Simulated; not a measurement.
## GaAsO₄: computed property card

GaAsO4:
```cif
data_As3Ga3O12
_chemical_formula_sum 'Ga3 As3 O12'
_space_group_name_H-M_alt 'P 1'
_space_group_IT_number 1
_cell_length_a 5.11382
_cell_length_b 5.11382
_cell_length_c 11.63307
_cell_angle_alpha 90.000
_cell_angle_beta 90.000
_cell_angle_gamma 120.000
loop_
_space_group_symop_operation_xyz
  'x, y, z'
loop_
_atom_site_label
_atom_site_type_symbol
_atom_site_fract_x
_atom_site_fract_y
_atom_site_fract_z
_atom_site_occupancy
Ga1 Ga 0.45581 0.00000 0.33333 1
Ga2 Ga 0.00000 0.45581 0.66667 1
Ga3 Ga 0.54419 0.54419 0.00000 1
As1 As 0.45517 0.00000 0.83333 1
As2 As 0.00000 0.45517 0.16667 1
As3 As 0.54483 0.54483 0.50000 1
O1 O 0.29059 0.40088 0.12713 1
O2 O 0.59912 0.88972 0.46046 1
O3 O 0.11028 0.70941 0.79380 1
O4 O 0.40088 0.29059 0.87287 1
O5 O 0.88972 0.59912 0.53954 1
O6 O 0.70941 0.11028 0.20620 1
O7 O 0.39745 0.31081 0.38399 1
O8 O 0.68919 0.08664 0.71733 1
O9 O 0.91336 0.60255 0.05066 1
O10 O 0.31081 0.39745 0.61601 1
O11 O 0.08664 0.68919 0.28267 1
O12 O 0.60255 0.91336 0.94934 1
```

Space group P3_121 (No. 152); conventional cell a = b = 5.114 Å, c = 11.633 Å, α = β = 90.00°, γ = 120.00°.

Method: PBE (plane waves, PAW). The cell and atoms are relaxed at this level. Other levels are named where they apply.

### Cell and energy

```yaml
volume_per_atom: 14.64 Å³
density: 3.95 g/cm³
Formation energy from the elements (no fitted shifts): -1.45 eV/atom
```

### Electronic structure

```yaml
band_gap: 3.18 eV (indirect)
valence_band_maximum: at K
conduction_band_minimum: at Γ
smallest_direct_gap_on_the_standard_path: 3.25 eV
```

The first step of the workflow began from a Materials Project structure, measured or hypothetical; the Crystallography Open Database files this formula in space group No. 152, but the cells were not matched. Its standing as an ambient phase is unchecked. The cell was relaxed with PBE under the symmetry of its start; whether a distortion lowers the energy is not shown. The references are the lowest solids computed at this level, not always the standard phases (solids in place of the gases). Scalar-relativistic: spin–orbit coupling is off unless named, which matters more the heavier the elements.

Potentials: the later of the program's two PAW sets.
